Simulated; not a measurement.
Te₂Mo:
Space group P-3m1 (No. 164); a = b = 3.509 Å, c = 7.926 Å, α = β = 90.00°, γ = 120.00°

| atom | site | symmetry | x | y | z |
|---|---|---|---|---|---|
| Mo | 1a | -3m. | 0.0000 | 0.0000 | 0.0000 |
| Te | 2d | 3m. | 0.3333 | 0.6667 | 0.2347 |

Relaxed at zero pressure with PBE (plane waves, PAW).

Task: The volume is lowered by 6 % and shape and atoms relax at that volume. What pressure results, and how do the axes share the change?

Result: 0.8 GPa; a -0.3 %, b -0.3 %, c -5.5 %; the energy rises by 3 meV/atom.

Task: Give the new structure.

Result: 
Space group P-3m1 (No. 164); a = b = 3.499 Å, c = 7.493 Å, α = β = 90.00°, γ = 120.00°

```json
[
 {"atom": "Mo", "site": "1a", "symmetry": "-3m.", "x": "0.0000", "y": "0.0000", "z": "0.0000"},
 {"atom": "Te", "site": "2d", "symmetry": "3m.", "x": "0.3333", "y": "0.6667", "z": "0.2483"}
]
```

The phase is kept; no other phase was compared at this pressure.

The cell is a constructed one: a structure type filled with these elements; the Crystallography Open Database copy checked does not list it. It is not the phase usual at ambient conditions (space group No. 194). The PBE relaxation kept the symmetry of its start; its stability against distortions is not shown here. The run is not spin-polarised. A crystal of weakly bound layers computed without a dispersion correction: the cell and the soft elastic constants depend strongly on that. Scalar-relativistic: spin–orbit coupling is off unless named, which matters more the heavier the elements.

Potentials: the later of the program's two PAW sets.
